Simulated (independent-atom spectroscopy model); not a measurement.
## Angle-resolved photoemission from 2.3 nm InP on MgO

Model calculation of the angle-resolved photoelectron peak ratio of a uniform film on a substrate, with effective attenuation lengths from TPP-2M inelastic mean free paths (nominal band gaps) corrected for elastic scattering by the single-scattering albedo, Dirac-Hartree-Slater cross sections, magic-angle geometry in the dipole approximation. Angles are from the surface normal. Film InP (4.3 g/cm³) on MgO (3.58 g/cm³), photon energy 9251.7 eV, peaks In 2p3/2 (film) and Mg 1s (substrate).

Attenuation lengths: 8.90 nm for the film peak in the film, 12.3 nm for the substrate peak in the film and 12.8 nm in the substrate.

The ratio is R = R∞·[1 − exp(−d/(L_f cos θ))]/exp(−d/(L_s cos θ)), with L_f and L_s the first two lengths and R∞ = 2.598 the ratio of the bulk signals, which holds the third.

| emission angle (°) | film/substrate ratio |
| --- | --- |
| 0 | 0.713 |
| 10 | 0.725 |
| 20 | 0.762 |
| 30 | 0.832 |
| 40 | 0.949 |
| 45 | 1.04 |
| 50 | 1.15 |
| 55 | 1.31 |
